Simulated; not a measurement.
CaCu5 in space group P6/mmm (No. 191; Ca on 1a, Cu on 2c, Cu on 3g) at seven volumes, the unnamed program at the PBE level (PAW), shape and atoms relaxed at each. One row is withheld.

| V (Å³/atom) | P (GPa) |
|---|---|
| 13.952 | 10.53 |
| 14.412 | ? |
| 14.872 | 2.93 |
| 15.332 | 0.00 |
| 15.792 | -2.49 |
| 16.252 | -4.59 |
| 16.712 | -6.36 |

Problem. Fit the shown pressures and predict the withheld one.

Solution. P = (3/2)B₀(x^(7/2) − x^(5/2))[1 + (3/4)(B′ − 4)(x − 1)] with x = (V₀/V)^(2/3). Least squares on the six rows gives V₀ = 15.331 Å³/atom, B₀ = 89.9 GPa, B′ = 4.60. At V = 14.412, x = 1.0421 and P = 6.41 GPa. The run itself gave 6.40 GPa.

A made-up cell: these elements were put on the sites of a structure type; the Crystallography Open Database copy checked does not list it. Whether it is the stable phase at ambient conditions was not checked. Symmetry was held in the PBE relaxation; whether a distortion lowers the energy is not shown. The run is not spin-polarised.

Potentials: the later of the program's two PAW sets.
